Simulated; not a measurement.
MoSe₂ (2H-MoS2 type, space group P6_3/mmc)

```
MoSe2
1.0
    3.30492     0.00000     0.00000
   -1.65246     2.86214     0.00000
    0.00000     0.00000    13.09141
Mo Se
2 4
Direct
  0.33333   0.66667   0.25000
  0.66667   0.33333   0.75000
  0.33333   0.66667   0.62343
  0.66667   0.33333   0.12343
  0.66667   0.33333   0.37657
  0.33333   0.66667   0.87657
```

Equation-of-state scan: isotropic scaling of the cell above, V₀ being its volume. The atoms relax within the cell's symmetry.

These are r2SCAN+rVV10 (plane waves to 500 eV, PAW, scalar-relativistic) values and carry that method's errors. k mesh 11×11×3 (Γ-centred), Fermi-Dirac smearing 0.05 eV. E stands for the smeared free energy. Stress and pressure are positive under compression. With the shape held, the modulus is that of even scaling; a crystal free to change shape is softer. MoSe2 is run without spin polarisation. MoSe2 was relaxed with its symmetry unable to fall. The PAW data are the program's earlier set. The zero of ΔE is the relaxed starting cell.

```json
[
 {"V (Å³/atom)": "19.401", "ΔE (meV/atom)": "15.9"},
 {"V (Å³/atom)": "19.607", "ΔE (meV/atom)": "10.9"},
 {"V (Å³/atom)": "19.813", "ΔE (meV/atom)": "6.8"},
 {"V (Å³/atom)": "20.020", "ΔE (meV/atom)": "3.7"},
 {"V (Å³/atom)": "20.226", "ΔE (meV/atom)": "1.6"},
 {"V (Å³/atom)": "20.433", "ΔE (meV/atom)": "0.4"},
 {"V (Å³/atom)": "20.639", "ΔE (meV/atom)": "0.0"},
 {"V (Å³/atom)": "20.845", "ΔE (meV/atom)": "0.4"},
 {"V (Å³/atom)": "21.052", "ΔE (meV/atom)": "1.5"},
 {"V (Å³/atom)": "21.258", "ΔE (meV/atom)": "3.4"},
 {"V (Å³/atom)": "21.464", "ΔE (meV/atom)": "6.0"},
 {"V (Å³/atom)": "21.671", "ΔE (meV/atom)": "withheld"},
 {"V (Å³/atom)": "21.877", "ΔE (meV/atom)": "12.9"}
]
```

Fit a third-order Birch-Murnaghan form (E₀, V₀, B₀, B₀′ free) to the given rows and predict ΔE at V = 21.671.

Least squares on the 12 given rows: ΔE = E₀ + (9V₀B₀/16)·y²·[2 + (B₀′ − 4)y], y = (V₀/V)^(2/3) − 1, with V₀ = 20.636 Å³/atom, B₀ = 61.75 GPa (160.2 GPa = 1 eV/Å³; the term in eV is multiplied by 1000), B₀′ = 4.49, E₀ = -0.01 meV/atom; root-mean-square residual 0.03 meV/atom. At 21.671 the fit gives 9.1 meV/atom; the calculation gives 9.1 meV/atom, the same to the digits shown. For the pressure the fit gives -2.71 GPa against the computed -2.71 GPa.

(Under strain, the slope of the energy per volume gives the stress and its curvature an elastic modulus.)
